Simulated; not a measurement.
TiC (rock salt, Fm-3m), a = 4.261 Å, b = 4.261 Å, c = 4.261 Å, α = 90.00°, β = 90.00°, γ = 90.00°; the cell used has 2 atoms.

Relaxed with LDA.

Task: Decompose the optical modes at the zone centre into irreducible representations, and say which are infrared and Raman allowed.

Result: Point group m-3m: Γ_opt = T1u. Infrared: T1u. Raman: none.

Task: Assign frequencies (DFPT, plane-wave PAW LDA).

Result: T1u 554 cm⁻¹.

The LDA relaxation kept the symmetry of its start. No spin polarisation was allowed. As this level gives no gap, phonon frequencies hold no LO–TO term and depend on the k-mesh and smearing (Fermi–Dirac, 0.1 eV here).

Potentials: the earlier of the program's two PAW sets. The files were generated under PBE; for other functionals the program regenerates the frozen cores, and for LDA and PBEsol the local potential too.
